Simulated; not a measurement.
YNbN3 (cubic perovskite), relaxed with PBEsol (plane waves, PAW): a = 4.0109 Å, b = 4.0109 Å, c = 4.0109 Å, α = 90.00°, β = 90.00°, γ = 90.00°.

| Property | Value |
|---|---|
| ΔH_f (eV/atom) | -0.82 |
| B₀ by P(V) fit (GPa) | 207 |

The same phase is relaxed and computed with r²SCAN in the same code. What are the cell and these values now?

a = b = c = 4.0328 Å, α = β = γ = 90.00°.

- ΔH_f (eV/atom) = -0.91
- B₀ by P(V) fit (GPa) = 208

Typed or built starts, not in the databases checked: YNbN3, cubic perovskite. Began spin-polarised and lost the moments: YNbN3, cubic perovskite with PBEsol; YNbN3, cubic perovskite with r²SCAN. Unstable at this level: YNbN3, cubic perovskite with PBEsol. All cells were relaxed under the symmetry of their starts (and spin orders); stability against distortions was not tested throughout. Scalar-relativistic: spin–orbit coupling is off unless named, which matters more the heavier the elements.

Potentials: the earlier of the program's two PAW sets. The files were generated under PBE; for other functionals the program regenerates the frozen cores, and for LDA and PBEsol the local potential too.

The program is a plane-wave DFT code.

Formation energies count from the lowest solids of the elements computed at the same level, not from gases.
